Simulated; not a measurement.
ZnCl2:
```
CELL_PARAMETERS angstrom
     -2.95333     2.95333     5.01300
      2.95333    -2.95333     5.01300
      2.95333     2.95333    -5.01300
ATOMIC_POSITIONS crystal
  Zn 0.75000 0.25000 0.50000
  Zn 0.00000 0.00000 0.00000
  Cl 0.08507 0.12500 0.46007
  Cl 0.87500 0.33507 0.96007
  Cl 0.66493 0.62500 0.53993
  Cl 0.37500 0.91493 0.03993
```

Relaxed with PBE. Special points in fractions of this cell's reciprocal vectors: Γ (0.000, 0.000, 0.000); X (0.000, 0.000, 0.500); P (0.250, 0.250, 0.250); N (0.000, 0.500, 0.000); M (0.500, 0.500, -0.500); S (0.337, 0.663, -0.337); S0 (-0.337, 0.337, 0.337); R (-0.174, 0.174, 0.500); G (0.500, 0.500, -0.174).

List the band energies nearest the valence-band maximum at these points for the unnamed program at the PBE level (PAW).

In eV from the valence-band maximum; about four levels below and three above (degenerate sets whole), none deeper than 8.9 eV; points with the same levels are listed once.

```
k                         below                above
-  ----------------------------  -------------------
Γ  -0.77 -0.77 -0.10 -0.10 0.00       4.10 6.64 6.84
X       -0.40 -0.40 -0.27 -0.27  5.53 5.53 7.99 7.99
P       -0.37 -0.37 -0.34 -0.34  5.52 5.52 7.98 7.98
N       -0.48 -0.42 -0.26 -0.24       5.29 6.24 7.37
M       -0.81 -0.81 -0.35 -0.35  5.84 5.84 6.71 6.71
S       -0.64 -0.43 -0.37 -0.23       5.56 6.05 6.96
R       -0.41 -0.41 -0.29 -0.29  5.65 5.65 7.68 7.68
```

Space group I-42d. Its axis ratio c/a = 1.70 departs by over 6 % from that of the usual cell of this phase: another minimum, or an error of the functional. Symmetry was held in the PBE relaxation; its stability against distortions is not shown here. The volume lies over 15 % above that of the usual cell of this phase: another minimum, or an error of the functional.

Potentials: the later of the program's two PAW sets.
